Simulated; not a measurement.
Sr3InN3: Electric field gradients

The cell is a Materials Project structure (computed, not necessarily an observed phase), taken as it stands.

```xyz
14
Lattice="7.8489 0.0000 0.0000 -3.9245 6.7974 0.0000 0.0000 0.0000 5.4810" Properties=species:S:1:pos:R:3 pbc="T T T"
Sr    4.7474    4.4270    1.3702
Sr    5.3847    0.4725    1.3702
Sr    1.6413    1.8979    1.3702
Sr   -0.8229    2.3703    4.1107
Sr   -1.4602    6.3249    4.1107
Sr    2.2832    4.8995    4.1107
In    3.9245    2.2658    4.1107
In    0.0000    4.5316    1.3702
N     4.8130    4.2124    4.1107
N     5.1660    0.5230    4.1107
N     1.7944    2.0620    4.1107
N    -0.8886    2.5850    1.3702
N    -1.2415    6.2744    1.3702
N     2.1301    4.7354    1.3702
```

Atom numbers follow the list; atoms alike are taken as one site, whose name carries the number of the first.

Computed with an electronic-structure code: DFT, r2SCAN, plane waves and PAW, scalar-relativistic, 500 eV cutoff, Γ-centred 4×4×5 k-points, Fermi–Dirac smearing 0.02 eV.

C_Q = eQV_zz/h, which is 24.18 MHz for Q = 1 b and V_zz = 10²¹ V/m²; η = (V_xx − V_yy)/V_zz. Directions are in the Cartesian axes of the cell vectors above, for the atom listed; none is given where the gradient is under 0.02 or η is above 0.95.

(1) Give the quadrupolar parameters of the distinct sites.

## Answers

(1) 

```json
{"site": "Sr", "first atom": "1", "first shell": "5 N at 2.62–2.88 Å", "V_zz (10²¹ V/m²)": "9.60", "η": "0.05", "direction of V_zz (x, y, z)": "-0.04 1.00 0.00"}
{"site": "In", "first atom": "7", "first shell": "3 N at 2.14 Å", "V_zz (10²¹ V/m²)": "29.4", "η": "0.00", "direction of V_zz (x, y, z)": "0.00 0.00 1.00"}
{"site": "N", "first atom": "9", "first shell": "1 In at 2.14 Å; also 5 Sr at 2.62–2.88 Å", "V_zz (10²¹ V/m²)": "4.87", "η": "0.28", "direction of V_zz (x, y, z)": "0.34 0.94 0.00"}
```

An axis of threefold or higher order runs through In, so V_zz lies along it and η is zero. At N V_zz points along its bond to In (within 5°).

Without spin–orbit coupling (the program notes it for In and Sr) the gradients can shift by some per cent, and by up to a factor of two, as the program warns.

The run took 55 s of wall time (55 s of CPU time) and 1.3 GiB at its peak, on 1 thread of Intel Xeon Platinum 8488C (Sapphire Rapids) (x86_64; 2 cores open to the job, memory cap 2.5 GiB, no GPU), a shared host with a load of 0.6 a core.
